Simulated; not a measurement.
Bi:
```
CELL_PARAMETERS angstrom
      3.26676     0.00000     0.00000
     -1.63338     2.82909     0.00000
      0.00000     0.00000    26.00000
ATOMIC_POSITIONS crystal
  Bi 0.00000 0.00000 0.50000
```
Free-standing layer in the xy plane with vacuum along z and no interaction between images.

Relaxed with r²SCAN+D4.

Q: Tabulate the total density of states from DFT-r²SCAN+D4 with PAW potentials.

A: States/eV per cell of 1 atom, means over 0.25 eV bins, energy of the bin centre from the Fermi level.

| E (eV) | total |
|---|---|
| -7.90 | 0.00 |
| -7.65 | 0.00 |
| -7.40 | 0.00 |
| -7.15 | 0.00 |
| -6.90 | 0.00 |
| -6.65 | 0.00 |
| -6.40 | 0.00 |
| -6.15 | 0.00 |
| -5.90 | 0.00 |
| -5.65 | 0.00 |
| -5.40 | 0.00 |
| -5.15 | 0.00 |
| -4.90 | 0.09 |
| -4.65 | 0.39 |
| -4.40 | 0.42 |
| -4.15 | 0.44 |
| -3.90 | 0.47 |
| -3.65 | 0.52 |
| -3.40 | 0.67 |
| -3.15 | 0.46 |
| -2.90 | 0.62 |
| -2.65 | 0.64 |
| -2.40 | 0.65 |
| -2.15 | 0.66 |
| -1.90 | 0.67 |
| -1.65 | 0.70 |
| -1.40 | 0.81 |
| -1.15 | 0.48 |
| -0.90 | 0.83 |
| -0.65 | 0.77 |
| -0.40 | 0.79 |
| -0.15 | 0.86 |
| 0.10 | 0.88 |
| 0.35 | 1.14 |
| 0.60 | 1.17 |
| 0.85 | 0.91 |
| 1.10 | 0.76 |
| 1.35 | 0.41 |
| 1.60 | 0.36 |
| 1.85 | 0.37 |
| 2.10 | 0.38 |
| 2.35 | 0.40 |
| 2.60 | 0.42 |
| 2.85 | 0.47 |
| 3.10 | 0.61 |
| 3.35 | 0.69 |
| 3.60 | 0.79 |
| 3.85 | 0.59 |
| 4.10 | 0.79 |
| 4.35 | 0.69 |

Space group P6/mmm (flat triangular-type). The layer was typed in or built on a layer type; whether it exists free-standing was not checked. It is flat by the symmetry kept. The cell was relaxed with r²SCAN+D4 under the symmetry of its start; its stability against distortions is not shown here. The pairwise dispersion correction was not fitted to metals. Spin–orbit coupling is left out wherever it is not named.

Potentials: the later of the program's two PAW sets.
